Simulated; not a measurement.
**Zone-centre modes in Rb3TlI6**

Theory: DFT PBE, scalar-relativistic, plane waves, PAW. Settings: plane waves to 420 eV, k-mesh 4×4×4 (Γ-centred), Gaussian smearing 0.05 eV. Spin–orbit coupling is left out, which can shift energies with elements as heavy as these. No spin polarisation.

The starting cell (relaxed at this level; it needn't be the usual structure):

```xyz
10
Lattice="0.0000 6.4803 6.4803 6.4803 0.0000 6.4803 6.4803 6.4803 0.0000" Properties=species:S:1:pos:R:3 pbc="T T T"
Rb    9.7204    9.7204    9.7204
Rb    3.2401    3.2401    3.2401
Rb    6.4803    6.4803    6.4803
Tl    0.0000    0.0000    0.0000
I     3.0116    6.4803    6.4803
I     6.4803    6.4803    3.0116
I     9.9490    6.4803    6.4803
I     6.4803    3.0116    6.4803
I     6.4803    9.9490    6.4803
I     6.4803    6.4803    9.9490
```

Harmonic modes by finite displacements of 0.02 Å, without the LO–TO term.

Question: At this geometry, is the structure stable against these modes?

Answer: No: 9 modes are unstable, the strongest at 29i cm⁻¹.

Question: List the wavenumbers in cm⁻¹.

Answer: 29i, 29i, 29i, 29i, 29i, 29i, 27i, 27i, 27i, 0, 0, 0, 16, 16, 16, 41, 41, 41, 45, 45, 45, 78, 78, 87, 87, 87, 111, 113, 113, 113.

Cost: 1 run of about 6.6 core-minutes, on Arm Neoverse V1 (shared hosts).